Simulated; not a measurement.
Data:

AlNi:
```cif
data_Al4Ni4
_chemical_formula_sum 'Ni4 Al4'
_space_group_name_H-M_alt 'Fm-3m'
_space_group_IT_number 225
_space_group_name_Hall '-F 4 2 3'
_cell_length_a 4.79917
_cell_length_b 4.79917
_cell_length_c 4.79917
_cell_angle_alpha 90.000
_cell_angle_beta 90.000
_cell_angle_gamma 90.000
loop_
_atom_site_label
_atom_site_type_symbol
_atom_site_symmetry_multiplicity
_atom_site_Wyckoff_symbol
_atom_site_fract_x
_atom_site_fract_y
_atom_site_fract_z
_atom_site_occupancy
Ni1 Ni 4 a 0.00000 0.00000 0.00000 1
Al1 Al 4 b 0.50000 0.50000 0.50000 1
```
(The calculation used a cell of 2 atoms; values per cell refer to that cell.)

This is the PBEsol-relaxed structure.

Q: All from DFT-PBEsol with PAW potentials, unless another level is named. Predict the density of states at the Fermi level.

A: 0.36 states/eV per atom (mean over ±0.08 eV).

Q: Next, the formation energy from the elements (no fitted shifts)?

A: 0.002 eV/atom.

The start of the workflow was typed in or built on a structure type; neither database checked (COD, Materials Project) lists it. It is not the phase usual at ambient conditions (space group No. 221). The PBEsol relaxation kept the symmetry of its start. At this level the phase is mechanically unstable. The workflow began spin-polarised and lost its moments. The references are the lowest solids computed at this level, not always the standard phases.

Potentials: the earlier of the program's two PAW sets. The files were generated under PBE; for other functionals the program regenerates the frozen cores, and for LDA and PBEsol the local potential too.
